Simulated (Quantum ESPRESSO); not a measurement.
**Electric field gradients in HgTe**

```
CELL_PARAMETERS angstrom
      4.66293     0.00000     0.00000
     -2.33147     4.03822     0.00000
      0.00000     0.00000    10.40800
ATOMIC_POSITIONS crystal
  Hg 0.68832 0.68832 0.00000
  Hg 0.31168 0.00000 0.66667
  Hg 0.00000 0.31168 0.33333
  Te 0.51372 0.51372 0.50000
  Te 0.48628 0.00000 0.16667
  Te 0.00000 0.48628 0.83333
```
Geometry: a computed entry of the Materials Project; it was not checked against measured cells. It is HgTe in P3₂21; whether this form has been observed was not checked. Stability against distortions was not tested. Forces on the atoms reach 0.20 eV/Å at this level.

Computed: field gradients by PBE PAW (JTH datasets; density from pw.x of a modified build of Quantum ESPRESSO, gradients reconstructed from it by a script), 20 Ha, k-mesh 10×10×4 through Γ.

```
site                site symmetry  Vzz (a.u.)   η_Q  ∣C_Q∣ (MHz)
------------------  -------------  ----------  ----  -----------
Hg (atoms 1, 2, 3)              2      -5.299  0.06  482 (²⁰¹Hg)
Te (atoms 4, 5, 6)              2      -3.719  0.59            –
```

Quadrupole moments taken as inputs (sizes, barn, from the tables of PySCF and pymatgen): ²⁰¹Hg 0.387.

Convention: |Vzz| is the largest principal value, η_Q = (Vxx − Vyy)/Vzz, |C_Q| = |eQVzz/h|. Cores are frozen. Hg, Te had no test against all-electron runs. Spin–orbit coupling is left out, a limit on Hg, Te. The structure is static (0 K, no zero-point motion).
